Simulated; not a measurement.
CuCl, in the lowest of the structures calculated here: F-43m (No. 216), cF8, zinc blende type; a = b = c = 5.423 Å, α = β = γ = 90.00°; Cl 4d (0.750, 0.750, 0.750); Cu 4a (0.000, 0.000, 0.000). All values below come from PBE (plane waves to 420 eV, PAW, scalar-relativistic). Element references, the lowest calculated here: Cu (Fm-3m), Cl (P-1); chlorine is represented by a loose P-1 packing of Cl₂ molecules (38.3 Å³/atom), not by its known orthorhombic crystal, so the formation energy carries a small error from the packing.

Total energies (eV/atom, σ → 0; comparable only within this code, potentials and settings):

```json
[
 {"phase": "CuCl (F-43m)", "E (eV/atom)": "-3852.719"},
 {"phase": "Cu (Fm-3m)", "E (eV/atom)": "-6625.185"},
 {"phase": "Cl (P-1)", "E (eV/atom)": "-1079.507"}
]
```

What is the formation energy of this F-43m form of CuCl from the elements?

E_f = -3852.719 − [1 × (-6625.185) + 1 × (-1079.507)] / 2 = -0.37 eV/atom (-0.7 eV per formula unit).

Static energies, no anion corrections, no zero-point energy. Values are rounded to 0.01 eV/atom. The compounds carry no spin polarisation.
